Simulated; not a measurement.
MgO in space group P6_3/mmc (No. 194; Mg on 2c, O on 2d) under volume change, DFT-LDA with PAW potentials, shape and atoms relaxed at each volume.

```tsv
V (Å³/atom)	E − E(relaxed) (meV/atom)	P (GPa)	gap on the k-mesh (eV)
9.717	…	…	…
10.037	…	…	…
10.357	4.4	4.57	3.65
10.678	0.0	-0.01	3.49
10.998	4.0	-3.93	3.34
11.318	15.3	-7.31	3.20
11.639	32.9	-10.20	3.07
```

**Question.** What belongs in the gaps?

**Answer.** 
- 10.037, E − E(relaxed) (meV/atom): 18.8
- 10.037, P (GPa): 9.91
- 10.037, gap on the k-mesh (eV): 3.82
- 9.717, E − E(relaxed) (meV/atom): 44.7
- 9.717, P (GPa): 16.13
- 9.717, gap on the k-mesh (eV): 3.99

**Question.** What does a third-order Birch–Murnaghan fit give for V₀, B₀ and B′?

**Answer.** V₀ = 10.68 Å³/atom, B₀ = 141 GPa, B′ = 4.1.

**Question.** How does the gap respond to pressure near equilibrium?

**Answer.** dE_g/d ln V ≈ -5.1 eV, so dE_g/dP = −(dE_g/d ln V)/B₀ ≈ 36 meV/GPa (for the gap sampled on this mesh).

The workflow started from a Materials Project entry (that database holds measured and hypothetical structures alike); the Crystallography Open Database copy checked does not list it. It is not the phase usual at ambient conditions (space group No. 225). The cell was relaxed with LDA under the symmetry of its start; phonons on a q-mesh show no instability.

Potentials: the earlier of the program's two PAW sets. The files were generated under PBE; for other functionals the program regenerates the frozen cores, and for LDA and PBEsol the local potential too.
